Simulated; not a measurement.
An unnamed-code run. Input:

Unnamed-code input:
```yaml
crystal:
  lattice:
    - [5.0435015134, 0.0, 0.0]
    - [0.0, 5.0435015134, 0.0]
    - [0.0, 0.0, 5.0435015134]
  atoms:
    - { symbol: Mg, position: [0.155681127, 0.344318873, 0.655681127] }
    - { symbol: Mg, position: [0.344318873, 0.655681127, 0.155681127] }
    - { symbol: Mg, position: [0.655681127, 0.155681127, 0.344318873] }
    - { symbol: Mg, position: [0.844318873, 0.844318873, 0.844318873] }
    - { symbol: Pt, position: [0.85249157, 0.64750843, 0.35249157] }
    - { symbol: Pt, position: [0.64750843, 0.35249157, 0.85249157] }
    - { symbol: Pt, position: [0.35249157, 0.85249157, 0.64750843] }
    - { symbol: Pt, position: [0.14750843, 0.14750843, 0.14750843] }
kpoints:
  mp_grid: { grid: [8, 8, 8] }
hamiltonian:
  xc: r2scan
  pseudopotentials: { kind: paw }
scf:
  occupations: { method: gaussian, width: 0.1 }
relax:
  f_tol: 0.01
  max_steps: 60
  cell: { stress_tol: 0.015 }
output: { eigenvalues: true }
```

Output (shortened):

```
Relaxation: its limit of steps is 60 (relax.max_steps)
Pseudopotentials: kind: paw
Pseudopotential: Mg, paw, valence charge 10
Pseudopotential: Pt, paw, valence charge 18
Functional definition: r2SCAN
Crystal: 8 atoms, lattice volume = 128.291 Å³
Basis set: ecut = 500 eV, 3239 PW (Γ), exchange–correlation on 160×160×160 points (64 copies of the dense FFT grid, shifted against one another)
Bands: 68, of which v1, the nominal top of the filled ones, is band 56 counted from 1 (55 counted from 0)
Symmetry: 12 space group operations
Space group: P213 (ITA 198), of the structure as read, at distance tolerance 5.0e-5 Å
k-points: 45 of 512 (time reversal used)
PAW frozen core: Mg, regenerated for the run's functional
PAW frozen core: Pt, regenerated for the run's functional
Initial wavefunctions: pseudopotential atomic-orbital guess
Eigensolver: davidson
Functional: x = r2scan, c = r2scan; τ floored in thin density (d = 2e-4 eV/Å³)
all-band conjugate gradients solve this SCF's bands
SCF 1 converged in 9 iterations: F = -57858.781652 eV  dr2 = 7.92e-9
relax step   1: F+E_penalty+E_count = -57858.78165218 eV  Δ(F+E_penalty+E_count) = +0.000e0 eV  max|allowed force component| = 4.698e-3 eV/Å  Δτ_max = 0.0000 Å  P = -0.009 GPa  Ω = 128.291 Å³  (9 SCF iters, dr2 threshold 1.00e-7 eV, accepted)
Crystal: 8 atoms, lattice volume = 128.291 Å³
Initial density: handed on by an earlier stage of this run
Initial wavefunctions: pseudopotential atomic-orbital guess (no wavefunctions were taken with the density)
SCF 2 converged in 7 iterations: F = -57858.781652 eV  dr2 = 2.36e-13
relax step   2: F+E_penalty+E_count = -57858.78165218 eV  Δ(F+E_penalty+E_count) = -3.027e-9 eV  max|allowed force component| = 4.701e-3 eV/Å  Δτ_max = 0.0000 Å  P = -0.010 GPa  Ω = 128.291 Å³  stress off target by 9.52e-3 GPa  SCF on the basis re-selected at …
SCF converged after 7 iterations
Free energy (F): -57858.781652 eV
Harris-Foulkes:  -57858.781652 eV  (|F-HF|=1.46e-11)
Internal energy: -57858.767263 eV  (E = F + TS)
E sigma→0 (E₀):  -57858.774458 eV
Entropy (-TS):   -0.014389 eV (-1.799 meV/atom)
Fermi energy:    14.603112 eV
--- Per-component energies (eV) ---
  E_band       = -2255.292735
  E_kinetic    = 2866.777026
  E_local      = -12977.781014  (includes V_loc(G=0)·N_el)
  E_nonlocal   = 1190.457641
  E_hartree    = 4724.249240
  E_xc         = -1114.700224
  E_vxc        = -1519.908584  (∫ρ·V_xc dr)
  E_paw        = -39103.972478  (= ΣΔE_a)
  E_vpaw       = -1363.342027  (= ΣTr[D̂ρ^β])
  E_aug_tail   = 0.000595  (compensation charges beyond the density's cutoff)
  E_vtau       = 100.005129  (kinetic-family band-sum trace: ∫τ·v_τ [+ j·A + Jᵃ·Aᵃ] dr)
  E_ewald      = -13442.767239
  E_core_change = -1.030810  (= ΣΔE_core)
  E_smearing   = -0.014389  (= −TS)
  E_closure    = 0.000000  (closes the sum)
  Σ components = -57858.781652   (vs F -57858.781652, Δ=0.00e0)
--- Forces (eV/Å), atoms counted from 1 ---
  atom   1  Mg    -0.00470135     0.00470135    -0.00470135
  atom   2  Mg     0.00470135    -0.00470135    -0.00470135
  atom   3  Mg    -0.00470135    -0.00470135     0.00470135
  atom   4  Mg     0.00470135     0.00470135     0.00470135
  atom   5  Pt     0.00198510    -0.00198510     0.00198510
  atom   6  Pt    -0.00198510     0.00198510     0.00198510
  atom   7  Pt     0.00198510     0.00198510    -0.00198510
  atom   8  Pt    -0.00198510    -0.00198510    -0.00198510
  max |Σ_I F_I| component: 4.60e-17 eV/Å
--- Stress (GPa, compression-positive) ---
       -0.009522       0.000000       0.000000
        0.000000      -0.009522       0.000000
        0.000000       0.000000      -0.009522
  P = ⅓ Tr σ = -0.0095 GPa (-0.095 kbar)
  The stress holds the Pulay correction. Without it, at fixed plane waves, as pw.x and ABINIT print it: P = -0.0688 GPa
  The stress includes an estimate of the error left by incomplete SCF convergence (largest component 0.0000 GPa).
--- Band table (eV; the first three rows and the last of 45) ---
  k-point 0: bands = ["-85.2715", "-85.2668", "-85.2668", "-85.2668", "-63.1400", "-63.1372", "-63.1372", "-63.1372", "-38.9917", "-38.9917", "-38.9917", "-38.9465", "-38.9201", "-38.9201", "-38.9201", "-38.8804", "-38.8804", "-38.8626", "-38.8626", …
  k-point 1: bands = ["-85.2714", "-85.2674", "-85.2668", "-85.2665", "-63.1399", "-63.1376", "-63.1372", "-63.1370", "-38.9956", "-38.9923", "-38.9862", "-38.9478", "-38.9266", "-38.9217", "-38.9117", "-38.8799", "-38.8787", "-38.8641", "-38.8637", …
  k-point 2: bands = ["-85.2710", "-85.2681", "-85.2667", "-85.2663", "-63.1397", "-63.1380", "-63.1371", "-63.1369", "-38.9978", "-38.9939", "-38.9794", "-38.9515", "-38.9307", "-38.9253", "-38.9023", "-38.8788", "-38.8746", "-38.8670", "-38.8663", …
  k-point 44: bands = ["-85.2680", "-85.2680", "-85.2680", "-85.2680", "-63.1379", "-63.1379", "-63.1379", "-63.1379", "-38.9840", "-38.9840", "-38.9840", "-38.9840", "-38.9107", "-38.9107", "-38.9107", "-38.9107", "-38.8622", "-38.8622", "-38.8622", …
  band table: 68 of 68 bands, residual norms ≤ 1.0e-3 eV
--- Relaxed structure (1 steps of the walk, 1 accepted, 1 SCFs on fresh bases) ---
  F+E_penalty+E_count = -57858.78165218 eV   max|allowed force component| = 4.701e-3 eV/Å   (the final SCF, on the basis selected at the relaxed cell)
to start a new deck from the relaxed geometry:
  cell:  # Å, volume = 128.2911 Å³
    - [5.0435015134, 0.0, 0.0]
    - [0.0, 5.0435015134, 0.0]
    - [0.0, 0.0, 5.0435015134]
  atoms:
    - { symbol: Mg, position: [0.155681127, 0.344318873, 0.655681127] }
    - { symbol: Mg, position: [0.344318873, 0.655681127, 0.155681127] }
    - { symbol: Mg, position: [0.655681127, 0.155681127, 0.344318873] }
    - { symbol: Mg, position: [0.844318873, 0.844318873, 0.844318873] }
    - { symbol: Pt, position: [0.8524915699999999, 0.64750843, 0.35249157] }
    - { symbol: Pt, position: [0.64750843, 0.35249157, 0.8524915699999999] }
    - { symbol: Pt, position: [0.35249157, 0.8524915699999999, 0.64750843] }
    - { symbol: Pt, position: [0.14750843, 0.14750843, 0.14750843] }
```

Cost: roughly 2.4 core-minutes on shared cores.

Space group P2_13. The workflow started from a Materials Project entry (that database holds measured and hypothetical structures alike); the Crystallography Open Database copy checked does not list it. This is the ordered FeSi (B20) structure type. With Mg and Pt taken as one species the cell would come close to the higher symmetry Pa-3, but not reach it exactly. Whether it is the stable phase at ambient conditions was not checked. The r²SCAN relaxation kept the symmetry of its start; whether a distortion lowers the energy is not shown. No spin polarisation was allowed. Spin–orbit coupling is left out wherever it is not named.

Potentials: the later of the program's two PAW sets.

The unnamed code is a plane-wave DFT program.
